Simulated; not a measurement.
Input:

CaC₂:
```yaml
crystal:
  lattice:
    - [3.58182, 1.91990, 0.00000]
    - [-3.58182, 1.91990, 0.00000]
    - [-2.16384, 0.00000, 7.12883]
  atoms:
    - { symbol: Ca, position: [0.79564, 0.20436, 0.75288] }
    - { symbol: Ca, position: [0.20436, 0.79564, 0.24712] }
    - { symbol: C, position: [0.07918, 0.92082, 0.56465] }
    - { symbol: C, position: [0.92082, 0.07918, 0.43535] }
    - { symbol: C, position: [0.45306, 0.54694, 0.05950] }
    - { symbol: C, position: [0.54694, 0.45306, 0.94050] }
```

This is the PBE-relaxed structure.

**Question.** All from DFT-PBE with PAW potentials, unless another level is named. Estimate the hole effective mass.

**Answer.** 1.3, 2.5, 12 mₑ (principal values).

**Question.** Give the formation energy from the elements (no fitted shifts).

**Answer.** 0.006 eV/atom.

**Question.** Predict the weight of the valence-edge state by species (Voronoi cells).

**Answer.** C 90 %, Ca 10 %.

**Question.** Next, the weight of the conduction-edge state by species (Voronoi cells)?

**Answer.** C 65 %, Ca 35 %.

Space group C2/m. The first step of the workflow began from a Materials Project structure, measured or hypothetical; the Crystallography Open Database copy checked does not list it. COD files the formula under space group No. 2, so this cell is another polymorph or a model. Its standing as an ambient phase is unchecked. The PBE relaxation kept the symmetry of its start; its stability against distortions is not shown here. The references are the lowest solids computed at this level, not always the standard phases.

Potentials: the later of the program's two PAW sets.

Edges and masses are those of Kohn–Sham bands, whose gap is no quasiparticle gap.
